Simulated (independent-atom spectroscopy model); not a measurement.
Angle-resolved photoemission from 1.3 nm Sn on Si

Calculated: angle-resolved photoelectron peak ratio of a uniform film on a substrate, with effective attenuation lengths from TPP-2M inelastic mean free paths (nominal band gaps) corrected for elastic scattering by the single-scattering albedo, Dirac-Hartree-Slater cross sections, magic-angle geometry in the dipole approximation. Angles are from the surface normal. Film Sn (7.01 g/cm³) on Si (2.33 g/cm³), photon energy 1486.7 eV, peaks Sn 3d5/2 (film) and Si 2s (substrate).

Attenuation lengths: 1.80 nm for the film peak in the film, 2.30 nm for the substrate peak in the film and 2.75 nm in the substrate.

The ratio is R = R∞·[1 − exp(−d/(L_f cos θ))]/exp(−d/(L_s cos θ)), with L_f and L_s the first two lengths and R∞ = 7.070 the ratio of the bulk signals, which holds the third.

```
emission angle (°)  film/substrate ratio
                 0                  6.41
                10                  6.54
                20                  6.94
                30                  7.70
                40                  9.05
                45                  10.1
                50                  11.5
                55                  13.6
```
